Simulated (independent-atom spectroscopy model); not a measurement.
Computed as the mass-weighted sum of elemental attenuation coefficients from the Elam tables. Densities come from database cells, mostly DFT-relaxed, and some compounds are hypothetical. Photon energy 661.7 keV.

Problem. Order these materials by narrow-beam half-value layer (mm), smallest first.
A. HoTlPd (12.314 g/cm³)
B. Rb₃BS₃ (2.846 g/cm³)
C. TbCo₉Si₄ (7.853 g/cm³)
D. Er₂Ni₇ (9.875 g/cm³)
E. TlW₆O₁₈ (7.32 g/cm³)
F. SnP₂O₇ (3.594 g/cm³)

Solution. A (5.98), D (8.54), E (9.92), C (11.6), F (25.3), B (33.5).
